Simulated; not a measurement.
CaS (rock salt, Fm-3m) at seven volumes, r²SCAN (plane waves, PAW), scaled uniformly. One row is withheld.

```csv
V (Å³/atom),P (GPa),gap on the k-mesh (eV)
21.019,7.03,2.55
21.712,4.31,2.65
22.405,1.99,2.73
23.098,0.00,2.80
23.791,?,?
24.484,-3.17,2.92
25.176,-4.43,2.97
```

Task: Fit the shown pressures and predict the withheld one.

Result: P = (3/2)B₀(x^(7/2) − x^(5/2))[1 + (3/4)(B′ − 4)(x − 1)] with x = (V₀/V)^(2/3). Least squares on the six rows gives V₀ = 23.098 Å³/atom, B₀ = 61.4 GPa, B′ = 4.12. At V = 23.791, x = 0.9805 and P = -1.71 GPa. The run itself gave -1.71 GPa.

Task: Do the same for the gap.

Result: A parabola in y = ln(V/V₀) gives E_g = 2.80 + (2.3)y + (-4)y² eV; at y = 0.0296 that is 2.87 eV. The run gave 2.87 eV.

Symmetry was held in the r²SCAN relaxation; phonons on a q-mesh show no instability.

Potentials: the later of the program's two PAW sets.
